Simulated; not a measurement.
A starting guess for Sc:

```
CELL_PARAMETERS angstrom
      3.31000     0.00000     0.00000
     -1.65500     2.86654     0.00000
      0.00000     0.00000     5.27614
ATOMIC_POSITIONS crystal
  Sc 0.33333 0.66667 0.75000
  Sc 0.66667 0.33333 0.25000
```

### Question
What pressure does DFT-LDA with PAW potentials find here?

### Answer
-5.4 GPa.

### Question
Cell and atoms are relaxed under the start's symmetry. What changes?

### Answer
The volume shrinks by 10.1 % and the energy changes by -49 meV/atom; space group P6_3/mmc. Structure at the end of this first relaxation, on a coarse k-mesh:
```
CELL_PARAMETERS angstrom
      3.22791     0.00000     0.00000
     -1.61396     2.79545     0.00000
      0.00000     0.00000     4.98610
ATOMIC_POSITIONS crystal
  Sc 0.33333 0.66667 0.75000
  Sc 0.66667 0.33333 0.25000
```

The cell was relaxed with LDA under the symmetry of its start. The run is not spin-polarised.

Potentials: the later of the program's two PAW sets.
